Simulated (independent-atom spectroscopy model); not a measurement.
## Li₂Cu₂F₅: ion backscattering

Material: Li₂Cu₂F₅, density 3.736 g/cm³ (from a DFT-relaxed cell). Calculated for a thin film: kinematic factor at the mean atomic weight, Rutherford cross section in the laboratory frame with L'Ecuyer screening, area = atoms × cross section. Energy loss, isotope splitting and nuclear resonances are left out, resolution is ideal, and atoms about as light as the ion give no peak.

Conditions: 2 MeV ⁴He ions, scattering angle 160°.

```
energy (keV)  assignment  relative intensity  kinematic factor  cross section (b/sr)
         155          Li                0.50            0.0773               0.00575
         872           F                22.3            0.4360                 0.102
        1566          Cu               100.0            0.7830                  1.14
```
